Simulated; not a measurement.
SnPd3 (Cu3Au type) was relaxed and computed twice (plane waves, PAW), once with PBE and once with r²SCAN.

```csv
,run 1,run 2
cell,"a = b = c = 4.0393 Å, α = β = γ = 90.00°","a = 4.0017 Å, b = 4.0017 Å, c = 4.0017 Å, α = 90.00°, β = 90.00°, γ = 90.00°"
ΔH_f (eV/atom),-0.50,-0.51
```

Problem. Which run used which functional?

Solution. Run 1 is PBE, run 2 is r²SCAN.

Standing as an ambient phase not checked: SnPd3, Cu3Au type. All cells were relaxed under the symmetry of their starts (and spin orders); stability against distortions was not tested throughout. Rows with no word on spin ran without spin polarisation. Scalar-relativistic: spin–orbit coupling is off unless named, which matters more the heavier the elements.

Potentials: the later of the program's two PAW sets.

The program is a plane-wave DFT code.

Formation energies count from the lowest solids of the elements computed at the same level, not from gases.
